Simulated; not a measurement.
A starting guess for SiB₆:

```
CELL_PARAMETERS angstrom
      3.03453     1.75199     4.00169
     -3.03453     1.75199     4.00169
      0.00000    -3.50397     4.00169
ATOMIC_POSITIONS crystal
  B  0.18405 0.71733 0.18405
  B  0.81595 0.28267 0.81595
  B  0.18405 0.18405 0.71733
  B  0.81595 0.81595 0.28267
  B  0.71733 0.18405 0.18405
  B  0.28267 0.81595 0.81595
  B  0.01282 0.32656 0.01282
  B  0.98718 0.67344 0.98718
  B  0.01282 0.01282 0.32656
  B  0.98718 0.98718 0.67344
  B  0.32656 0.01282 0.01282
  B  0.67344 0.98718 0.98718
  Si 0.40526 0.40526 0.40526
  Si 0.59474 0.59474 0.59474
```

Problem. What pressure and largest force component does DFT-PBE with PAW potentials find here?

Solution. 2.9 GPa and 1.38 eV/Å.

Problem. Cell and atoms are relaxed under the start's symmetry. What changes?

Solution. The volume grows by 2.0 % and the energy changes by -20 meV/atom; space group R-3m. Structure at the end of this first relaxation, on a coarse k-mesh:
```
CELL_PARAMETERS angstrom
      3.05267     1.76246     4.03187
     -3.05267     1.76246     4.03187
      0.00000    -3.52492     4.03187
ATOMIC_POSITIONS crystal
  B  0.17744 0.72581 0.17744
  B  0.82256 0.27419 0.82256
  B  0.17744 0.17744 0.72581
  B  0.82256 0.82256 0.27419
  B  0.72581 0.17744 0.17744
  B  0.27419 0.82256 0.82256
  B  0.01383 0.32739 0.01383
  B  0.98617 0.67261 0.98617
  B  0.01383 0.01383 0.32739
  B  0.98617 0.98617 0.67261
  B  0.32739 0.01383 0.01383
  B  0.67261 0.98617 0.98617
  Si 0.40294 0.40294 0.40294
  Si 0.59706 0.59706 0.59706
```

The start of the workflow was typed in or built on a structure type; neither database checked (COD, Materials Project) lists it. COD files the formula under space group No. 221. Whether it is the stable phase at ambient conditions was not checked. The PBE relaxation kept the symmetry of its start; its stability against distortions is not shown here.

Potentials: the earlier of the program's two PAW sets.
